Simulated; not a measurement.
## Property card for GeW

GeW:
```
CELL_PARAMETERS angstrom
      0.00000     2.56090     2.56090
      2.56090     0.00000     2.56090
      2.56090     2.56090     0.00000
ATOMIC_POSITIONS crystal
  Ge 0.00000 0.00000 0.00000
  W  0.50000 0.50000 0.50000
```

Space group Fm-3m (No. 225), rock salt; conventional cell a = 5.122 Å, b = 5.122 Å, c = 5.122 Å, α = 90.00°, β = 90.00°, γ = 90.00°.

Method: r²SCAN (plane waves, PAW). The cell and atoms are relaxed at this level. Other levels are named where they apply.

Cell and energy:

```
Quantity                                                      Value
-----------------------------------------------------  ------------
Volume per atom                                            16.79 Å³
Density                                                 12.68 g/cm³
Formation energy from the elements (no fitted shifts)  0.94 eV/atom
```

Electronic structure:

```
Item                                                                       Result
------------------------------------  -------------------------------------------
Electronic character                                            metallic (no gap)
Density of states at the Fermi level  1.0 states/eV per atom (mean over ±0.08 eV)
```

Mechanics:

```
Quantity                                                                Value
-------------------------------------  --------------------------------------
Bulk modulus (Birch–Murnaghan fit)                                    185 GPa
Pressure derivative B′                                                    4.4
Elastic constants (relaxed ions, GPa)       C11 = 416, C12 = 69.6, C44 = -5.3
Mechanical stability                   unstable (C has a negative eigenvalue)
```

The cell is a constructed one: a structure type filled with these elements; neither database checked (COD, Materials Project) lists it. Whether it is the stable phase at ambient conditions was not checked. The cell was relaxed with r²SCAN under the symmetry of its start. The run is not spin-polarised. As this level gives no gap, shear constants depend on the k-mesh and smearing (Fermi–Dirac, 0.1 eV here). The references are the lowest solids computed at this level, not always the standard phases. Spin–orbit coupling is left out wherever it is not named.

Potentials: the later of the program's two PAW sets.
